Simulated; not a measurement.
## Field gradients of BPO4 from run to run

Cell of run 1: a COD entry, atoms as given.

```cif
data_BPO4
_symmetry_space_group_name_H-M 'P3_121'
_symmetry_Int_Tables_number 152
_cell_length_a 4.4605
_cell_length_b 4.4605
_cell_length_c 9.9000
_cell_angle_alpha 90.000
_cell_angle_beta 90.000
_cell_angle_gamma 120.000
loop_
_atom_site_label
_atom_site_type_symbol
_atom_site_symmetry_multiplicity
_atom_site_Wyckoff_symbol
_atom_site_fract_x
_atom_site_fract_y
_atom_site_fract_z
B B 3 a 0.4638 0.0000 0.3333
P P 3 b 0.4639 0.0000 0.8333
O7 O 6 c 0.4052 0.2820 0.8894
O13 O 6 c 0.4069 0.2715 0.3849
```

One atom of each set is listed.

Relaxed positions (PBE, cell held):

B (0.4633, 0.0000, 0.3333)
P (0.4625, 0.0000, 0.8333)
O7 (0.4018, 0.2870, 0.8884)
O13 (0.4037, 0.2748, 0.3829)

All runs are DFT with the program (plane waves and PAW, scalar-relativistic unless spin–orbit coupling is named, Γ-centred meshes, Fermi–Dirac smearing where given) in this cell.

Run 1: PBE, atoms as given; 420 eV, 5×5×2 k-points, smearing 0.02 eV.
Run 2: PBE, atoms relaxed; 420 eV, 5×5×2 k-points, smearing 0.02 eV.
Run 3: r2SCAN, at the relaxed atoms; 500 eV, 5×5×2 k-points, smearing 0.02 eV.
Run 4: HSE06, at the relaxed atoms; 420 eV, 4×4×2 k-points, smearing 0.02 eV.

```json
{"run": "1", "P V_zz (η)": "1.47 (0.95)", "O7 V_zz (η)": "12.90 (0.28)", "O13 V_zz (η)": "13.00 (0.28)"}
{"run": "2", "P V_zz (η)": "1.35 (0.58)", "O7 V_zz (η)": "13.18 (0.31)", "O13 V_zz (η)": "13.05 (0.33)"}
{"run": "3", "P V_zz (η)": "?", "O7 V_zz (η)": "?", "O13 V_zz (η)": "?"}
{"run": "4", "P V_zz (η)": "1.31 (0.47)", "O7 V_zz (η)": "13.45 (0.31)", "O13 V_zz (η)": "13.33 (0.33)"}
```

V_zz in 10²¹ V/m²; 3 of the 4 sets of like atoms are followed.

Problem. Estimate the row of run 3.

Solution. P: 1.35 (0.54); O7: 13.28 (0.31); O13: 13.16 (0.33). It lies nearest to run 2, from whose tensors on these sites it differs by 0.17 at most (largest principal value of the difference, on O7). 

In runs 1, 3, 4 the atoms aren't at the calculated equilibrium (largest force 1.0, 0.45, 0.57 eV/Å). The cell isn't the equilibrium one in runs 1, 2 (calculated pressure 10, 5 GPa), and the entry's cell may itself be off.

Cost: 4 timed runs behind this (inputs of 18 atoms) took 42 s to 5.4 min of wall time each, on one thread of Arm Neoverse N1. Launch command: `dft run input.yaml --threads 1 --pin off --max-ram 3072MiB --backend cpu --events-out ev --progress --plain --runs-dir out`. The hosts were shared, and the program was a development build.
